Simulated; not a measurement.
AlN:
```cif
data_Al2N2
_chemical_formula_sum 'Al2 N2'
_space_group_name_H-M_alt 'P63mc'
_space_group_IT_number 186
_space_group_name_Hall 'P 6c -2c'
_cell_length_a 3.12976
_cell_length_b 3.12976
_cell_length_c 5.01738
_cell_angle_alpha 90.000
_cell_angle_beta 90.000
_cell_angle_gamma 120.000
loop_
_atom_site_label
_atom_site_type_symbol
_atom_site_symmetry_multiplicity
_atom_site_Wyckoff_symbol
_atom_site_fract_x
_atom_site_fract_y
_atom_site_fract_z
_atom_site_occupancy
Al1 Al 2 b 0.66667 0.33333 0.49924 1
N1 N 2 b 0.33333 0.66667 0.38076 1
```

Relaxed at zero pressure with PBE (plane waves, PAW).

Problem. The volume is raised by 3 % and shape and atoms relax at that volume. What pressure results, and how do the axes share the change?

Solution. -5.4 GPa; a 0.9 %, b 0.9 %, c 1.1 %; the energy rises by 5 meV/atom.

Problem. The gap sampled on the k-mesh is 4.04 eV before. And after?

Solution. 3.79 eV.

Problem. Give the new structure.

Solution. 
Space group P6₃mc (No. 186); a = b = 3.1592 Å, c = 5.0720 Å, α = β = 90.00°, γ = 120.00°

```json
[
 {"atom": "Al", "site": "2b", "symmetry": "3m.", "x": "0.6667", "y": "0.3333", "z": "0.4994"},
 {"atom": "N", "site": "2b", "symmetry": "3m.", "x": "0.3333", "y": "0.6667", "z": "0.3806"}
]
```

The phase is kept; no other phase was compared at this pressure.

Space group P6_3mc (wurtzite). The cell was relaxed with PBE under the symmetry of its start.

Potentials: the earlier of the program's two PAW sets.
